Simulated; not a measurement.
**Property card for BAsO₄**

BAsO4:
```
CELL_PARAMETERS angstrom
     -2.24300     2.24300     3.40617
      2.24300    -2.24300     3.40617
      2.24300     2.24300    -3.40617
ATOMIC_POSITIONS crystal
  B  0.25000 0.75000 0.50000
  As 0.00000 0.00000 0.00000
  O  0.14293 0.02537 0.43333
  O  0.97463 0.40797 0.11757
  O  0.59203 0.70960 0.56667
  O  0.29040 0.85707 0.88243
```

Space group I-4 (No. 82); conventional cell a = b = 4.486 Å, c = 6.812 Å, α = β = γ = 90.00°.

Method: DFT-r²SCAN with PAW potentials. The cell and atoms are relaxed at this level. Other levels are named where they apply.

### Cell and energy

Volume per atom: 11.42 Å³
Density: 3.63 g/cm³

### Electronic structure

Band gap: 5.52 eV (indirect)
Valence-band maximum: at N
Conduction-band minimum: at Γ
Smallest direct gap on the standard path: 6.00 eV

The first step of the workflow began from a Materials Project structure, measured or hypothetical; the Crystallography Open Database files this formula in space group No. 82, but the cells were not matched. Its standing as an ambient phase is unchecked. Symmetry was held in the r²SCAN relaxation; whether a distortion lowers the energy is not shown. Scalar-relativistic: spin–orbit coupling is off unless named, which matters more the heavier the elements.

Potentials: the later of the program's two PAW sets.
